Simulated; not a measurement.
Ba2NaOsO6:
```xyz
10
Lattice="0.0000 4.1106 4.1106 4.1106 0.0000 4.1106 4.1106 4.1106 0.0000" Properties=species:S:1:pos:R:3 pbc="T T T"
Na     4.1106     4.1106     4.1106
Ba     2.0553     2.0553     2.0553
Ba     6.1660     6.1660     6.1660
Os     0.0000     0.0000     0.0000
O      4.1106     6.3433     4.1106
O      4.1106     1.8780     4.1106
O      1.8780     4.1106     4.1106
O      6.3433     4.1106     4.1106
O      4.1106     4.1106     6.3433
O      4.1106     4.1106     1.8780
```
The run is spin-polarised; directions of the spins, atom by atom: 0 0 0 + 0 0 0 0 0 0.

Relaxed with PBEsol. Special points in fractions of this cell's reciprocal vectors: Γ (0.000, 0.000, 0.000); X (0.500, 0.000, 0.500); U (0.625, 0.250, 0.625); K (0.375, 0.375, 0.750); L (0.500, 0.500, 0.500); W (0.500, 0.250, 0.750).

Question: List the band energies nearest the Fermi level at these points for PBEsol in a plane-wave PAW code.

Answer: In eV from the Fermi level; about four levels below and three above (degenerate sets whole), none deeper than 8.9 eV; points with the same levels are listed once.

```csv
k,below,above
Γ ↑,-2.09 -2.09 -2.09 -1.71 -1.71 -1.71,0.15 0.15 0.15
X ↑,-2.40 -2.40 -1.75 -0.53,0.53 0.53 4.11
U ↑,-2.35 -2.35 -1.88 -0.23,0.35 0.44 4.46
L ↑,-2.26 -2.26 -2.17 -2.17 -2.00,0.01 0.24 0.24
W ↑,-2.52 -2.49 -2.05 -2.05,0.03 0.03 0.52
Γ ↓,-2.07 -2.07 -2.07 -1.68 -1.68 -1.68,0.26 0.26 0.26
X ↓,-2.38 -2.38 -1.72 -0.42,0.64 0.64 4.16
U ↓,-2.32 -2.32 -1.85 -0.12,0.47 0.55 4.51
L ↓,-2.24 -2.24 -2.14 -2.14 -1.97,0.12 0.35 0.35
W ↓,-2.50 -2.47 -2.02 -2.02,0.14 0.14 0.63
```

Space group Fm-3m. The workflow started from a Materials Project entry (that database holds measured and hypothetical structures alike); the Crystallography Open Database copy checked does not list it. Whether it is the stable phase at ambient conditions was not checked. The PBEsol relaxation kept the symmetry of its start; whether a distortion lowers the energy is not shown. Spin order of the final state: ferromagnetic, the only order run, not a proven ground state. The cell computed holds one magnetic atom, so no antiferromagnetic order was within reach. The moment is 0.31 μB per cell on the 9×9×9 k-mesh used here and 0.50 μB on a 7×7×7 mesh, so the splitting between ↑ and ↓ levels is not converged. No Hubbard U is applied and spin–orbit coupling, which is strong in Os 5d states, is left out; the metal found here is a result of this level, while the real compound is a Mott insulator.

Potentials: the earlier of the program's two PAW sets. The files were generated under PBE; for other functionals the program regenerates the frozen cores, and for LDA and PBEsol the local potential too.
